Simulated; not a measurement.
An input:

Input:
```yaml
crystal:
  lattice:
    - [2.2225581105, -3.7425535154, 0.0]
    - [2.2225581105, 3.7425535154, 0.0]
    - [0.0, 0.0, 4.418056074]
  atoms:
    - { symbol: Ga, position: [0.6556199929, 0.3443800071, 0.414113091] }
    - { symbol: Ga, position: [0.3443800071, 0.6556199929, 0.585886909] }
    - { symbol: Ga, position: [0.8443800071, 0.1556199929, 0.914113091] }
    - { symbol: Ga, position: [0.1556199929, 0.8443800071, 0.085886909] }
kpoints:
  mp_grid: { grid: [11, 11, 9] }
basis: { xc_grid: 2 }
hamiltonian:
  xc: lda
  pseudopotentials: { paw: { folder: ./paw }, kind: paw }
scf:
  occupations: { method: gaussian, width: 0.1 }
relax:
  f_tol: 0.002
  max_steps: 60
  cell: { stress_tol: 0.015 }
output: { eigenvalues: true }
```

**Question.** How many symmetry operations and irreducible k-points will the run report?

**Answer.** 8 operations, 180 of 1089 k-points.

**Question.** With a cutoff of 420 eV, how many plane waves at Γ?

**Answer.** 1473.

It took roughly 3 core-minutes on shared server cores.

Space group Cmce (α-Ga). The cell was relaxed with LDA under the symmetry of its start.

Potentials: the earlier of the program's two PAW sets. The files were generated under PBE; for other functionals the program regenerates the frozen cores, and for LDA and PBEsol the local potential too.

The program is a plane-wave DFT code.
